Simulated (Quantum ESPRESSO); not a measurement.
## Quadrupole interaction in RbAlF$_{4}$

```yaml
crystal:
  lattice:
    - [3.64662, 0.00000, 0.00000]
    - [0.00000, 3.64662, 0.00000]
    - [0.00000, 0.00000, 6.27332]
  atoms:
    - { symbol: Rb, position: [0.00000, 0.00000, 0.00000] }
    - { symbol: Al, position: [0.50000, 0.50000, 0.50000] }
    - { symbol: F, position: [0.50000, 0.50000, 0.78163] }
    - { symbol: F, position: [0.50000, 0.50000, 0.21837] }
    - { symbol: F, position: [0.50000, 0.00000, 0.50000] }
    - { symbol: F, position: [0.00000, 0.50000, 0.50000] }
```
The geometry is a computed Materials Project entry, not a measured one. It is RbAlF4 in P4/mmm; whether this form has been observed was not checked. Stability against distortions was not tested. Forces on the atoms reach 0.30 eV/Å at this level.

Principal values are ordered |Vxx| ≤ |Vyy| ≤ |Vzz|, η = (Vxx − Vyy)/Vzz, and C_Q = eQVzz/h is given by its size. Cores are frozen. Against all-electron runs on small test molecules, this scheme's |Vzz| missed by −7 % on Al, −6 to +4 % (−29 % in KF) on F. Rb had no test against all-electron runs. Static lattice: thermal averaging is not included.

Quadrupole moments taken as inputs (sizes, barn, from the tables of PySCF and pymatgen): ⁸⁵Rb 0.276, ²⁷Al 0.1466.

Q: What do the calculations give at each independent site (field gradients by the PAW reconstruction of the field gradient on a scalar-relativistic PBE ground state (a modified build of Quantum ESPRESSO, JTH datasets), 22.5 Ha, k-mesh 6×6×4 through Γ)?

A: 
| site | site symmetry | Vzz (10²¹ V/m²) | η_Q | ∣C_Q∣ (MHz) |
|---|---|---|---|---|
| Rb (atom 1) | 4/mmm | 0.92 | 0.00 | 6.15 (⁸⁵Rb) |
| Al (atom 2) | 4/mmm | -2.72 | 0.00 | 9.63 (²⁷Al) |
| F1 (atoms 3, 4) | 4mm | 6.01 | 0.00 | – |
| F2 (atoms 5, 6) | mmm | 11.81 | 0.05 | – |
